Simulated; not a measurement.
# Settings compared: FeO₂

Input:

```yaml
crystal:
  lattice:
    - [4.62198991, 0.0, 0.0]
    - [0.0, 4.62198991, 0.0]
    - [0.0, 0.0, 3.03827282]
  atoms:
    - { symbol: Fe, position: [0.0, 0.0, 0.0], spin: 3.8 }
    - { symbol: Fe, position: [0.5, 0.5, 0.5], spin: 3.8 }
    - { symbol: O, position: [0.304, 0.304, 0.0] }
    - { symbol: O, position: [0.696, 0.696, 0.0] }
    - { symbol: O, position: [0.804, 0.196, 0.5] }
    - { symbol: O, position: [0.196, 0.804, 0.5] }
kpoints:
  mp_grid: { grid: [4, 4, 6], shift: [0, 0, 0] }
magnetization:
  spin_polarized: true
scf:
  occupations: { method: fermi_dirac }
hamiltonian:
  pseudopotentials: { kind: paw }
  xc: pbesol
  hubbard:
    projectors: all-electron-ortho-atomic
    sites: [{ species: Fe, l: d, u_eff: 6.02 }]
basis:
  ecutwfc: 420
output:
  forces: true
  stress: true
  eigenvalues: true
```

Launch command:

```bash
dft run input.yaml --threads 1 --pin off --max-ram 2560MiB --backend cpu --events-out ev --progress --plain --runs-dir out
```

Origin of the cell: a known structure type with other elements, at an estimated volume, so it need not be a known compound.

The smearing width isn't typed, so it takes its default of 0.1 eV.

Output of this run (shortened):

```
SCF iter   1: F=—  HF=-11130.207473 eV  Δρ=9.32e-2  dr2=1.62e1  dr2_m=2.37e-1  M=7.321 μB ∫|m|=7.382 μB  defer=3
SCF iter   2: F=—  HF=-11129.793274 eV  Δρ=8.39e-2  dr2=3.40e0  dr2_m=1.30e0  M=8.056 μB ∫|m|=8.658 μB  defer=71
SCF iter   3: F=—  HF=-11129.654141 eV  Δρ=2.94e-2  dr2=1.20e0  dr2_m=1.06e-2  M=8.079 μB ∫|m|=8.752 μB  defer=84
SCF iter   4: F=—  HF=-11130.480411 eV  Δρ=4.06e-2  dr2=1.72e0  dr2_m=9.17e-2  M=8.186 μB ∫|m|=8.439 μB  defer=93
SCF iter   5: F=—  HF=-11130.420113 eV  Δρ=5.08e-3  dr2=1.17e-2  dr2_m=4.40e-3  M=8.167 μB ∫|m|=8.651 μB  defer=84
[… 6 lines left out …]
SCF iter  12: F=—  HF=-11130.695131 eV  Δρ=2.55e-4  dr2=1.25e-5  dr2_m=2.67e-5  M=8.167 μB ∫|m|=8.684 μB  defer=84
SCF iter  13: F=—  HF=-11130.695163 eV  Δρ=8.28e-5  dr2=2.73e-6  dr2_m=2.38e-6  M=8.163 μB ∫|m|=8.681 μB  defer=84
SCF iter  14: F=—  HF=-11130.695165 eV  Δρ=3.48e-5  dr2=7.23e-7  dr2_m=1.91e-7  M=8.162 μB ∫|m|=8.681 μB  defer=84
SCF iter  15: F=—  HF=-11130.695165 eV  Δρ=2.08e-5  dr2=4.17e-7  dr2_m=4.92e-8  M=8.162 μB ∫|m|=8.681 μB  defer=84
SCF iter  16: F=-11130.695165 eV  HF=-11130.695165 eV  Δρ=3.73e-6  dr2=1.54e-8  dr2_m=1.10e-9  M=8.162 μB ∫|m|=8.681 μB
an SCF towards the filling of the open d shells in which the orbitals that avoid the neighbouring atoms hold both spins ahead of the others, with the run's symmetry operations kept, reached no lower state that the run goes on to. […]
SCF converged after 16 iterations
Magnetization: 8.1617 μB (32.0809 up, 23.9191 down)
Absolute magnetization: 8.7028 μB (∫|ρ↑−ρ↓|, with the PAW one-centre terms)
Spin contamination: 0.5759 ħ² per cell (⟨S²⟩ above its minimum at these occupations)
Per-site moments (μB) at R_I (Å): [(3.759794, 0.819675), (3.759794, 0.819675), (-0.027181, 0.819675), (-0.027181, 0.819675), (-0.027181, 0.819675), (-0.027181, 0.819675)]
Free energy (F): -11130.695165 eV
Harris-Foulkes:  -11130.695165 eV  (|F-HF|=2.23e-9)
Internal energy: -11130.616901 eV  (E = F + TS)
E sigma→0 (E₀):  -11130.656033 eV
Entropy (-TS):   -0.078264 eV (-13.044 meV/atom)
Fermi energy:    7.908334 eV
--- Per-component energies (eV) ---
  E_band       = -847.706329
  E_kinetic    = 1355.114676
  E_local      = -6901.665378  (includes V_loc(G=0)·N_el)
  E_nonlocal   = 636.063393
  E_hartree    = 2734.740616
  E_xc         = -514.894155
  E_vxc        = -662.502916  (∫ρ·V_xc dr)
  E_hubbard    = 4.822108  (on-site DFT+U / exact-exchange correction)
  E_vhub       = -24.747828  (the Hubbard potential's part of the band-sum identity)
  E_paw        = -3270.187327  (= ΣΔE_a)
  E_vpaw       = -719.458109  (= ΣTr[D̂ρ^β])
  E_aug_tail   = 0.011246  (compensation charges beyond the density's cutoff)
  E_ewald      = -5175.121635
  E_core_change = 0.499555  (= ΣΔE_core)
  E_smearing   = -0.078264  (= −TS)
[… 5 lines left out …]
  atom   3  O      0.343869     0.343869     0.000000
  atom   4  O     -0.343869    -0.343869     0.000000
  atom   5  O      0.343869    -0.343869     0.000000
  atom   6  O     -0.343869     0.343869     0.000000
  max |Σ_I F_I| component: 2.78e-16 eV/Å
--- Stress (GPa, compression-positive) ---
       -9.358091       0.000000       0.000000
        0.000000      -9.358091       0.000000
        0.000000       0.000000     -11.820924
  P = ⅓ Tr σ = -10.1790 GPa (-101.790 kbar)
Occupation matrices written to <dir>
```

The same input was run again with these changes:

1. `hamiltonian.dispersion` default → d4
2. `scf.algorithm` default → density_mixing; `basis.ecutrho_ratio` default → 4; `scf.convergence.dr2_threshold` default → 0.0001
3. `crystal.symmetry` default → { detect: false }
4. `scf.eigensolver.kind` default → davidson; `magnetization` { spin_polarized: true } → { spin_polarized: true } (starts: ferro); typed moments: Fe1 3.8, Fe2 3.8, O3 1, O4 2, O5 3, O6 1

| run | end | SCF iterations | P (GPa) | max force component (eV/Å) | moment (μB) | ΔE(σ→0) (meV/atom) |
| --- | --- | --- | --- | --- | --- | --- |
| base | converged | 19 | -10.18 | 0.344 | 8.16 | 0 |
| 1 | converged | 19 | -12.01 | 0.346 | 8.16 | – |
| 2 | converged | 16 | -10.18 | 0.344 | 8.16 | 0.00 |
| 3 | converged | 20 | -10.18 | 0.344 | 8.16 | 0.00 |
| 4 | converged | 20 | -10.18 | 0.344 | 8.16 | 0.00 |

Energies are compared only where functional, datasets, charge and starting cell are the same.

Caveats of the base run: one start, so the magnetic state may not be the lowest; the k mesh is coarse if the cell is a metal.

Run 2: the SCF threshold is loose for forces.
Run 4: typed moments were cut to what the open shells hold.

The base run ran for 14 s on 1 thread of Intel(R) Xeon(R) 6975P-C (Granite Rapids) (shared host), peak memory 0.67 GiB, from the program's own first density.
